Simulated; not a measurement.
The slice is one period of a {100} plane through atoms; its size isn't given.

Level of theory: PBEsol (plane waves to 420 eV, PAW, scalar-relativistic). Inside the PAW spheres the values are not all-electron values, and peaks at nuclei hang on which shells count as valence.

```
|::==##@@@@@@%%##############%%@@@@@@##==|
|**##%%@@@@@@%%%%##########%%%%@@@@@@%%##|
|%%@@@@@@@@@@%%%%%%######%%%%%%@@@@@@@@@@|
|@@@@@@@@@@@@%%%%%%%%%%%%%%%%%%@@@@@@@@@@|
|@@@@@@@@@@@@@@@@@@@@@@@@@@@@@@@@@@@@@@@@|
|%%%%%%%%%%@@@@@@@@@@@@@@@@@@@@@@%%%%%%%%|
|####%%%%%%@@@@@@@@@@%%@@@@@@@@@@%%%%%%##|
|######%%%%@@@@@@%%##**##%%@@@@@@%%%%####|
|########%%@@@@@@##==::==##@@@@@@%%######|
|**######%%@@@@%%**::  ::**%%@@@@%%######|
|########%%@@@@@@##==::==##@@@@@@%%######|
|######%%%%@@@@@@%%##**##%%@@@@@@%%%%####|
|####%%%%%%@@@@@@@@@@%%@@@@@@@@@@%%%%%%##|
|%%%%%%%%%%@@@@@@@@@@@@@@@@@@@@@@%%%%%%%%|
|@@@@@@@@@@@@@@@@@@@@@@@@@@@@@@@@@@@@@@@@|
|@@@@@@@@@@@@%%%%%%%%%%%%%%%%%%@@@@@@@@@@|
|%%@@@@@@@@@@%%%%%%######%%%%%%@@@@@@@@@@|
|**##%%@@@@@@%%%%##########%%%%@@@@@@%%##|
|::==##@@@@@@%%##############%%@@@@@@##==|
|  ::**%%@@@@%%######**######%%@@@@%%**::|
```
Scale: ten equal steps from -1.37 (start of ' ') to -0.39 (end of '@'), in the order ' .:-=+*#%@'. Values: log₁₀ of the valence density in e/Å³. The map has 20 points along u (two characters each, u = 0 at the left) and 20 along v (v = 0 in the bottom row). The scale is logarithmic, as a density can span decades between atoms and voids.

```
|xxxxxx--%%@@##==::      ::==##@@%%--xxxx|
|xxxx..**@@@@##++--::..::--++##@@@@**..xx|
|::--**@@@@@@##++++======++++##@@@@@@**--|
|##%%@@@@@@%%##################%%@@@@@@%%|
|@@@@@@@@%%%%%%@@@@@@@@@@@@@@%%%%%%@@@@@@|
|##########%%@@@@@@%%##%%@@@@@@%%########|
|====++++##@@@@@@**--::--**@@@@@@##++++==|
|..::--++##@@@@**..xxxxxx..**@@@@##++--::|
|    ::==##@@%%--xxxxxxxxxx--%%@@##==::  |
|    ..==##@@##::xxxxxxxxxx::##@@##==..  |
|    ::==##@@%%--xxxxxxxxxx--%%@@##==::  |
|..::--++##@@@@**..xxxxxx..**@@@@##++--::|
|====++++##@@@@@@**--::--**@@@@@@##++++==|
|##########%%@@@@@@%%##%%@@@@@@%%########|
|@@@@@@@@%%%%%%@@@@@@@@@@@@@@%%%%%%@@@@@@|
|##%%@@@@@@%%##################%%@@@@@@%%|
|::--**@@@@@@##++++======++++##@@@@@@**--|
|xxxx..**@@@@##++--::..::--++##@@@@**..xx|
|xxxxxx--%%@@##==::      ::==##@@%%--xxxx|
|xxxxxx::##@@##==..      ..==##@@##::xxxx|
```
Scale: ten equal steps from 0.28 (start of ' ') to 0.68 (end of '@'), in the order ' .:-=+*#%@'. Values: electron localisation function (ELF). The map has 20 points along u (two characters each, u = 0 at the left) and 20 along v (v = 0 in the bottom row). Points within 0.5 Å of a nucleus are blanked (x), as the pseudised field means little there.

Q: Which relaxed crystal do these maps come from?
(A) HfO₂ (fluorite)
(B) NiSi₂ (fluorite type, space group Fm-3m)
(C) hypothetical Ag₂S (anti-fluorite)

A: B, NiSi₂ (fluorite type, space group Fm-3m). Atoms on the slice: Si at (0.50, 0.50); Si at (0.00, 0.00)

Ag2S was placed on the fluorite prototype; in this space group it isn't among the measured cells at hand, so it is a hypothetical phase, unless it forms under other conditions; the measured ambient cells at hand have space group No. 14. All were relaxed with their symmetry unable to fall. At this level the bands of Ag2S touch or barely overlap. HfO2 is run without spin polarisation. NiSi2 is run without spin polarisation. Spin-orbit coupling is left out. The fluorite structure is a high-temperature form of HfO2.
